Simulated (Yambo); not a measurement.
Quantum ESPRESSO input (LDA, PseudoDojo standard norm-conserving files, scalar-relativistic) whose wavefunctions are converted with p2y:

```
&CONTROL
  calculation = 'nscf'
  pseudo_dir = './pseudo'
  outdir = './out'
/
&SYSTEM
  ibrav = 0
  nat = 3
  ntyp = 3
  ecutwfc = 82.3
  ecutrho = 329.2
  occupations = 'fixed'
  force_symmorphic = .true.
  nbnd = 221
/
&ELECTRONS
  conv_thr = 3.0000000000000004e-09
  diago_full_acc = .true.
  diago_thr_init = 1e-08
/
ATOMIC_SPECIES
Te 127.6000 Te.upf
I 126.9045 I.upf
Bi 208.9804 Bi.upf
CELL_PARAMETERS angstrom
  4.395689910000   0.000000000000   0.000000000000
 -2.197844955000   3.806779129000   0.000000000000
  0.000000000000   0.000000000000   7.222720000000
ATOMIC_POSITIONS crystal
Te   0.666666667000   0.333333333000   0.686880000000
I   0.333333333000   0.666666667000   0.211090000000
Bi   0.000000000000   0.000000000000   0.921340000000
K_POINTS automatic
3 3 1 0 0 0
```

Yambo's initialisation report on symmetry, reciprocal space, the k grid and the gaps on this mesh:

```
  [02.02] Symmetries
  ==================

  Inversion symmetry    : yes
  Spatial inversion     : no
  Inversion index       :   7
  K-space Time-reversal : yes
  Magnetic symmetries   : no
  Time-reversal derived K-space symmetries:   7  12
  Group table correct   : yes
  Symmetries units      :  [cc]

  [02.03] Reciprocal space
  ========================

  nG shells         :   3602
  nG charge         :   82273
  nG WFs            :  12031
  nC WFs            :  10308
  G-vecs. in first 80 shells:  [ Number ]
     1    3    9   11   23   35   37   43   55
    67   73   85   97   99  111  123  135  147
   149  161  185  197  209  233  245  251  263
    287   299   301   313   325   337   361   373   379
    391   403   415   427   451   463   465   489   501
    525   537   549   573   585   591   603   615   627
    651   663   687   699   701   713   725   737   749
    761   785   809   833   845   869   881   893   917
    941   953   965   989   991  1003  1015  1039
  ...
  Shell energy in first 80 shells:  [ mHa ]
    0.00000      105.957      381.432      423.829      487.389      805.260      953.615      1144.29      1250.25
    1335.05      1525.73      1568.12      1631.68      1695.32      1949.56      2076.75      2097.91      2479.34
    2648.93      2670.02      2775.98      2839.61      3030.36      3093.85      3221.04      3432.88      3538.84
    3623.64      3793.22      3814.46      3856.71      4174.66      4195.89      4365.34      4386.50      4577.18
    4683.14      4958.61      4958.75      5001.01      5064.57      5128.20      5191.90      5318.95      5340.19
    5382.44      5530.79      5573.33      5912.23      6081.81      6102.91      6208.86      6272.49      6336.20
    6484.48      6526.73      6653.93      6717.63      6781.26      7056.52      7162.69      7226.11      7247.20
    7247.34      7353.16      7607.54      7671.03      7798.22      7861.92      7925.56      8010.06      8116.02
    8200.81      8306.99      8391.64      8433.89      8582.53      8624.79      8751.84      8773.07
  ...

  [02.04] K-grid lattice
  ======================

  Compatible Grid is   : 2D
  Base K vectors       :  K_min[ 1 ]  K_min[ 2 ]  K_min[ 3 ]
  K_min[ 1 ] :  0.000000 -0.333333  0.000000 [rlu]
  K_min[ 2 ] : -0.33333      0.19170E-10   0.0000     [rlu]
  Grid dimensions      :  3  3
  K lattice UC volume  :  0.033792 [a.u.]

  IBZ K-points                                      :  3
  BZ  K-points                                      :   9

  K/Q-points units:
  rlu = crystal or reduced units; cc = cartesian coordinates; iku = interal k-units

  K [1]          [rlu]:  0.000000  0.000000  0.000000
         WF components:  10221
  K [2]          [rlu]:  0.000000  0.333333  0.000000
         WF components:  10245
  K [3]          [rlu]:  0.333333  0.333333  0.000000
         WF components:  10308

  [02.05] Energies & Occupations
  ==============================

  [X] === General ===
  [X] Electronic Temperature                        :  0.000000  0.000000 [eV K]
  [X] Bosonic    Temperature                        :  0.000000  0.000000 [eV K]
  [X] Finite Temperature mode                       : no
  [X] El. density                                   :  0.31441E+24 [cm-3]
  [X] Fermi Level                                   :  4.870864 [eV]

  [X] === Gaps and Widths ===
  [X] Conduction Band Min                           :  1.970714 [eV]
  [X] Valence Band Max                              :  0.000000 [eV]
  [X] Filled Bands                                  :  19
  [X] Empty Bands                                   :   20  221
  [X] Direct Gap                                    :  2.161926 [eV]
  [X] Direct Gap localized at k                     :  1
  [X] Indirect Gap                                  :  1.970714 [eV]
  [X] Indirect Gap between kpts                     :  2  1
  [X] Last valence band width                       :  0.581015 [eV]
  [X] 1st conduction band width                     :  1.750450 [eV]
```
The gaps are LDA values on this mesh alone; only operations without fractional translations are kept.

Spin-orbit coupling is not included.

Geometry of the Materials Project entry, not relaxed at this level.
